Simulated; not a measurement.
# Cs2PtC2, first-principles data

Cs₂PtC₂:
```xyz
5
Lattice="5.6867 0.0000 0.0000 -2.8433 4.9248 0.0000 0.0000 0.0000 5.2195" Properties=species:S:1:pos:R:3 pbc="T T T"
Cs     0.0000     3.2832     1.4361
Cs     2.8433     1.6416     3.7834
Pt     0.0000     0.0000     0.0000
C      0.0000     0.0000     1.9772
C      0.0000     0.0000     3.2423
```

Space group P-3m1 (No. 164); conventional cell a = b = 5.6867 Å, c = 5.2195 Å, α = β = 90.00°, γ = 120.00°.

Method: the unnamed program at the r²SCAN level (PAW). The cell and atoms are relaxed at this level. Other levels are named where they apply.

**Cell and energy**

```json
{
  "volume_per_atom": "29.24 Å³",
  "density": "5.51 g/cm³",
  "Formation energy from the elements (no fitted shifts)": "-176 meV/atom"
}
```

**Electronic structure**

```json
{
 "band_gap": "1.37 eV (indirect)",
 "valence_band_maximum": "at L",
 "conduction_band_minimum": "at A",
 "smallest_direct_gap_on_the_standard_path": "1.44 eV",
 "Electron effective mass with spin–orbit coupling": "0.15, 0.96, 0.96 mₑ (principal values)",
 "hole_effective_mass": "0.14, 3.4, 10.0 mₑ (principal values)",
 "Hole effective mass with spin–orbit coupling": "0.15, 3.7, 12 mₑ (principal values)",
 "HSE06 gap on the r²SCAN cell": "1.93 eV",
 "Gap with spin–orbit coupling": "0.99 eV"
}
```

**Mechanics**

```json
{
  "Bulk modulus (Birch–Murnaghan fit)": "268 kbar",
  "Pressure derivative B′": "5.0"
}
```

The first step of the workflow began from a Materials Project structure, measured or hypothetical; the Crystallography Open Database files this formula in space group No. 164, but the cells were not matched. Its standing as an ambient phase is unchecked. The cell was relaxed with r²SCAN under the symmetry of its start; whether a distortion lowers the energy is not shown. No spin polarisation was allowed. The references are the lowest solids computed at this level, not always the standard phases. Spin–orbit coupling is left out wherever it is not named.

Potentials: the later of the program's two PAW sets.
